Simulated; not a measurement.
Given:

K$_{2}$LiScF$_{6}$:
Space group Fm-3m (No. 225); a = b = c = 8.1136 Å, α = β = γ = 90.00°

```
atom  site  symmetry       x       y       z
----  ----  --------  ------  ------  ------
K       8c      -43m  0.2500  0.2500  0.2500
Li      4b      m-3m  0.5000  0.5000  0.5000
Sc      4a      m-3m  0.0000  0.0000  0.0000
F      24e      4m.m  0.0000  0.0000  0.2478
```
(The calculation used a cell of 10 atoms; values per cell refer to that cell.)

This is the r²SCAN-relaxed structure.

Task: All from plane-wave PAW r²SCAN, unless another level is named. Give the Bader charges.

Result: K +0.89, Li +0.92, Sc +2.21, F -0.82 e.

The workflow started from a Materials Project entry (that database holds measured and hypothetical structures alike); the Crystallography Open Database copy checked does not list it. Its standing as an ambient phase is unchecked. The cell was relaxed with r²SCAN under the symmetry of its start; its stability against distortions is not shown here. No spin polarisation was allowed.

Potentials: the later of the program's two PAW sets.
